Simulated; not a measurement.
HfMnF6:
```yaml
crystal:
  lattice:
    - [0.00000, 4.10425, 4.10425]
    - [4.10425, 0.00000, 4.10425]
    - [4.10425, 4.10425, 0.00000]
  atoms:
    - { symbol: Hf, position: [0.50000, 0.50000, 0.50000] }
    - { symbol: Mn, position: [0.00000, 0.00000, 0.00000] }
    - { symbol: F, position: [0.74380, 0.25620, 0.25620] }
    - { symbol: F, position: [0.25620, 0.74380, 0.74380] }
    - { symbol: F, position: [0.25620, 0.74380, 0.25620] }
    - { symbol: F, position: [0.74380, 0.25620, 0.74380] }
    - { symbol: F, position: [0.25620, 0.25620, 0.74380] }
    - { symbol: F, position: [0.74380, 0.74380, 0.25620] }
```

Relaxed with r²SCAN. The run started spin-polarised and ended ferromagnetic. Special points in fractions of this cell's reciprocal vectors: Γ (0.000, 0.000, 0.000); X (0.500, 0.000, 0.500); U (0.625, 0.250, 0.625); K (0.375, 0.375, 0.750); L (0.500, 0.500, 0.500); W (0.500, 0.250, 0.750).

Task: List the band energies nearest the valence-band maximum at these points for plane-wave PAW r²SCAN.

Result: In eV from the valence-band maximum; about four levels below and three above (degenerate sets whole), none deeper than 8.9 eV; points with the same levels are listed once.

| k | below | above |
|---|---|---|
| Γ ↑ | -1.35 -1.35 -1.35 -0.40 -0.40 | 4.02 4.82 4.82 4.82 |
| X ↑ | -1.14 -1.14 -0.40 -0.33 | 4.82 4.90 4.90 |
| U ↑ | -1.16 -1.16 -0.28 -0.20 | 4.81 4.86 4.88 |
| L ↑ | -1.20 -1.20 0.00 0.00 | 4.72 4.82 4.82 |
| W ↑ | -1.22 -1.22 -1.14 -0.35 -0.14 | 4.83 4.83 4.90 |
| Γ ↓ | -4.37 -4.37 -4.37 -3.88 -3.88 -3.88 | 3.96 3.96 3.96 |
| X ↓ | -4.49 -4.37 -4.37 -3.89 | 4.00 4.61 4.61 |
| U ↓ | -4.40 -4.36 -4.26 -3.98 | 4.21 4.57 4.58 |
| L ↓ | -4.20 -4.19 -4.19 -4.09 | 4.56 4.58 4.58 |
| W ↓ | -4.55 -4.55 -4.09 -4.09 | 4.37 4.37 4.61 |

Space group Fm-3m. The workflow started from a Materials Project entry (that database holds measured and hypothetical structures alike); the Crystallography Open Database copy checked does not list it. Its standing as an ambient phase is unchecked. Symmetry was held in the r²SCAN relaxation; its stability against distortions is not shown here. Spin order of the final state: ferromagnetic, chosen from 3 collinear starts compared on coarse meshes (the two antiferromagnetic ones ended marginally lower, which counted as a tie, and ties went to the first), not a proven ground state. Other orbital occupations within this spin state were not tried. No Hubbard U is applied. Spin–orbit coupling is left out wherever it is not named.

Potentials: the later of the program's two PAW sets.
